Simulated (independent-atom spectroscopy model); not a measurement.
X-ray fluorescence of K₃ZnPCO₇

Material: K₃ZnPCO₇, density 2.946 g/cm³ (from a DFT-relaxed cell). Calculated with the Sherman equation for a thick sample under monochromatic light: primary fluorescence only, ideal detector. Only a fixed set of main lines is modelled (Kα, Kβ; from Sc Lℓ, Lη, Lα, Lβ1-4,6,15, Lγ1-3; from Gd Mα and Mβ, which are rough), and Siegbahn partners within 80 eV are merged at their weighted mean. Lines under 1 keV or 0.3 % are left out.

Input settings:

```yaml
task: "xrf"
elements: ["K", "Zn", "P", "C", "O"]
counts: [3, 1, 1, 1, 7]
density: 2.946   # g/cm^3
photon_energy: 8.048   # keV
incidence_angle: 30   # deg
take_off_angle: 60   # deg
```

Conditions: 8.048 keV photons, incidence 30°, take-off 60° from the surface.

| energy (keV) | assignment | relative intensity | depth (μm) |
| --- | --- | --- | --- |
| 2.010 | P Kα1,2 | 2.8 | 2.7 |
| 3.313 | K Kα1,2 | 100.0 | 6.6 |
| 3.590 | K Kβ1,3 | 13.5 | 7.7 |

The depth is the 1/e sampling depth of each line in this geometry.

No peak is listed for Zn, C, O: its lines are not excited, lie outside the range or fall under the cut.
